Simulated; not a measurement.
NMR crystallography of Bi₂S₃: given against relaxed positions

Start: a COD entry (listed for 8.3 GPa), atoms as given.

Space group Pnma (No. 62); a = 10.6590, b = 3.8525, c = 10.5100 Å.

```
site  Wyckoff  site symmetry       x       y       z
 Bi1       4c            .m.  0.9954  0.2500  0.6746
 Bi5       4c            .m.  0.3263  0.2500  0.4674
  S9       4c            .m.  0.0534  0.2500  0.1301
 S13       4c            .m.  0.3752  0.2500  0.0613
 S17       4c            .m.  0.2225  0.2500  0.7966
```

One atom of each set is listed.

Computed with an electronic-structure code: DFT, PBE, plane waves and PAW, scalar-relativistic, 420 eV cutoff, Γ-centred 3×7×3 k-points, Fermi–Dirac smearing 0.02 eV.

The largest force at the start is 0.33 eV/Å. Relaxing the ions at fixed cell moves them by 0.074 Å at most (atom 8, Bi) and 0.044 Å rms. End positions:

Bi1 (0.9915, 0.2500, 0.6776)
Bi5 (0.3214, 0.2500, 0.4724)
S9 (0.0516, 0.2500, 0.1285)
S13 (0.3748, 0.2500, 0.0594)
S17 (0.2233, 0.2500, 0.7960)

```json
{"site": "Bi1", "moved (Å)": "0.053", "first shell before": "7 S at 2.65–2.92 Å", "first shell after": "7 S at 2.70–2.87 Å", "V_zz before (10²¹ V/m²)": "-1.31", "η before": "0.88"}
{"site": "Bi5", "moved (Å)": "0.074", "first shell before": "7 S at 2.63–3.05 Å", "first shell after": "7 S at 2.67–2.99 Å", "V_zz before (10²¹ V/m²)": "-12.08", "η before": "0.16"}
{"site": "S9", "moved (Å)": "0.026", "first shell before": "5 Bi at 2.63–2.88 Å", "first shell after": "5 Bi at 2.67–2.87 Å", "V_zz before (10²¹ V/m²)": "-2.47", "η before": "0.62"}
{"site": "S13", "moved (Å)": "0.020", "first shell before": "5 Bi at 2.65–3.05 Å", "first shell after": "5 Bi at 2.70–2.99 Å", "V_zz before (10²¹ V/m²)": "-5.76", "η before": "0.00"}
{"site": "S17", "moved (Å)": "0.011", "first shell before": "4 Bi at 2.68–2.92 Å", "first shell after": "4 Bi at 2.72–2.87 Å", "V_zz before (10²¹ V/m²)": "1.42", "η before": "0.24"}
```

(1) What are V_zz and η after the relaxation?

Results:

(1) 

```
site  V_zz after  η after  change of V_zz
 Bi1       -3.86     0.08           -2.55
 Bi5       -8.92     0.28           +3.16
  S9       -1.53     0.49           +0.94
 S13       -5.43     0.18           +0.33
 S17        0.92     0.54           -0.50
```

The largest change of V_zz is on Bi5, from -12.08 to -8.92. In per cent, |V_zz| changes by -26 to +194 on Bi, -38 to -6 on S (all sites that start above 0.5). Where |V_zz| stays above 0.1 and the axes keep their order, η moves most on S17, from 0.24 to 0.54. On Bi1 V_xx and V_yy change places (or their axes turn by over 50°), so the two values of η hide a larger change.

Spin–orbit coupling is left out, which by the program's warning shifts gradients at and beside heavy atoms such as Bi by some per cent, and by up to a factor of two.
Before: At this cell the PBE pressure is 12 GPa, so with PBE the cell would grow if it were relaxed.
After: At this cell the PBE pressure is 11 GPa, so with PBE the cell would grow if it were relaxed. With a gap of 1.0 eV on this mesh, small gradients can still move by 0.1 × 10²¹ V/m² or more as the k-mesh gets denser.

Of two timed runs behind this (inputs of 20 atoms), the shorter took 69 s of wall time and the longer 3.5 min, on 2 threads of Arm Neoverse N1. Launch command: `dft run input.yaml --threads 2 --pin off --max-ram 5120MiB --backend cpu --events-out ev --progress --plain --runs-dir out`. The hosts were shared with other jobs. The program was a development build.
